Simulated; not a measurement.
Clean, relaxed (100) surface of LaHg$_{2}$, space group P6/mmm (No. 191) (top face towards +c):

```
CELL_PARAMETERS angstrom
5.09355 0.00000 0.00000
0.00000 3.59962 0.00000
0.00000 0.00000 24.35190
ATOMIC_POSITIONS crystal
Hg 0.00000 0.50000 0.34905
La 0.50000 0.00000 0.40943
Hg 0.00000 0.50000 0.46981
Hg 0.50000 0.50000 0.53293
La 0.00000 0.00000 0.58967
Hg 0.50000 0.50000 0.66038
```

Computed with DFT PBE, scalar-relativistic, plane waves, PAW. Cutoff 420 eV; k points 6×8×1 on the computed 6-atom cell (Γ-centred); Gaussian smearing, width 0.10 eV; no spin polarisation. A dipole correction removes the field between periodic images along c.

Several species are adsorbed on the top face in turn, one per 18.3 Å², without spin polarisation, so weakly bound open-shell ends would lie too high. E_ads counts from the clean slab and the free adsorbate (spin-polarised where open-shell); negative means bound. Each value is the lowest end among the sites tried, with the slab's lower part held and a dipole correction; heights count from the highest slab atom.

(1) How strongly does each bind, and where?

Adsorbates that don't bind, break up or rebuild the slab are left out.

Each end is a local minimum or symmetric point. Spin-orbit coupling is left out, which matters for the bands of heavy elements. The AlB2 structure is a prototype's; whether LaHg2 takes it wasn't checked.

## Answers

(1) 
```tsv
adsorbate	sites tried	E_ads (eV)	closest contact with each bonded element	bonded neighbours	height (Å)	Δφ (eV)	Δp (e·Å)
O (atom)	3	-5.72	O–La 1.90 Å	1	0.32	+1.08	-0.111
S (atom)	3	-4.01	S–La 2.54 Å	1	0.93	+1.70	-0.170
```

For S (atom): the change of work function follows from the dipole (Helmholtz): Δφ = −(e/ε0)·Δp/A = −180.95 V·Å × (-0.170 e·Å) / 18.3 Å² = +1.68 eV, against +1.70 eV computed; strictly the dipole sets the difference between the two faces. The added dipole points into the slab (negative end outward), which raises the work function.

Wall-clock times, where recorded: PBE cell relaxation (3 atoms), 13 s; PBE relaxation (7 runs, 6 to 7 atoms), 65 s to 6 min each. They ran on 4 threads of Arm Neoverse V2. Launch command: `dft run input.yaml --threads 4 --pin off --max-ram 10240MiB --backend cpu --events-out ev --progress --plain --runs-dir out`. Each time covers all that its run computed. The hosts were shared, so the times are rough. The program was a development build.
